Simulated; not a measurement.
SrZrO3 (cubic perovskite, Pm-3m) under volume change, plane-wave PAW PBE, scaled uniformly.

```csv
V (Å³/atom),E − E(relaxed) (meV/atom),P (GPa)
15.329,41.9,9.58
15.835,17.6,5.88
16.340,4.2,2.72
16.845,0.0,0.00
17.351,(withheld),(withheld)
17.856,14.3,-4.33
18.362,(withheld),(withheld)
```

Complete the blanks.


- 18.362, E − E(relaxed) (meV/atom): 30.7
- 18.362, P (GPa): -6.04
- 17.351, E − E(relaxed) (meV/atom): 3.8
- 17.351, P (GPa): -2.33

What does a third-order Birch–Murnaghan fit give for V₀, B₀ and B′?

V₀ = 16.85 Å³/atom, B₀ = 83.7 GPa, B′ = 4.1.

The workflow started from an entry of the Crystallography Open Database (COD), which files this formula under 3 space groups. Whether it is the stable phase at ambient conditions was not checked. The cell was relaxed with PBE under the symmetry of its start; whether a distortion lowers the energy is not shown. The run is not spin-polarised. The volume lies over 15 % above that of the usual cell of this phase: another minimum, or an error of the functional.

Potentials: the later of the program's two PAW sets.
